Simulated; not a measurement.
BaNbNO$_{2}$:
```cif
data_BaNNbO2
_chemical_formula_sum 'Ba1 Nb1 N1 O2'
_space_group_name_H-M_alt 'P4/mmm'
_space_group_IT_number 123
_space_group_name_Hall '-P 4 2'
_cell_length_a 4.11686
_cell_length_b 4.11686
_cell_length_c 4.09856
_cell_angle_alpha 90.000
_cell_angle_beta 90.000
_cell_angle_gamma 90.000
loop_
_atom_site_label
_atom_site_type_symbol
_atom_site_symmetry_multiplicity
_atom_site_Wyckoff_symbol
_atom_site_fract_x
_atom_site_fract_y
_atom_site_fract_z
_atom_site_occupancy
Ba1 Ba 1 a 0.00000 0.00000 0.00000 1
Nb1 Nb 1 d 0.50000 0.50000 0.50000 1
N1 N 1 c 0.50000 0.50000 0.00000 1
O1 O 2 e 0.00000 0.50000 0.50000 1
```

Relaxed at zero pressure with the unnamed program at the r²SCAN level (PAW).

Task: The volume is raised by 3 % and shape and atoms relax at that volume. What pressure results, and how do the axes share the change?

Result: -5.3 GPa; a 1.1 %, b 1.1 %, c 0.8 %; the energy rises by 7 meV/atom.

Task: The gap sampled on the k-mesh is 0.23 eV before. And after?

Result: 0.28 eV.

Task: Give the new structure.

Result: 
Space group P4/mmm (No. 123); a = 4.161 Å, b = 4.161 Å, c = 4.133 Å, α = 90.00°, β = 90.00°, γ = 90.00°

| atom | site | symmetry | x | y | z |
|---|---|---|---|---|---|
| Ba | 1a | 4/mmm | 0.0000 | 0.0000 | 0.0000 |
| Nb | 1d | 4/mmm | 0.5000 | 0.5000 | 0.5000 |
| N | 1c | 4/mmm | 0.5000 | 0.5000 | 0.0000 |
| O | 2e | mmm. | 0.0000 | 0.5000 | 0.5000 |

The phase is kept; no other phase was compared at this pressure.

The first step of the workflow began from a Materials Project structure, measured or hypothetical; the Crystallography Open Database copy checked does not list it. With N and O taken as one species the cell has the higher symmetry Pm-3m, so it may be an ordered model of a mixed-site phase. Its standing as an ambient phase is unchecked. The cell was relaxed with r²SCAN under the symmetry of its start. At this level the phase is dynamically unstable (imaginary phonons). No spin polarisation was allowed. Scalar-relativistic: spin–orbit coupling is off unless named, which matters more the heavier the elements.

Potentials: the later of the program's two PAW sets.
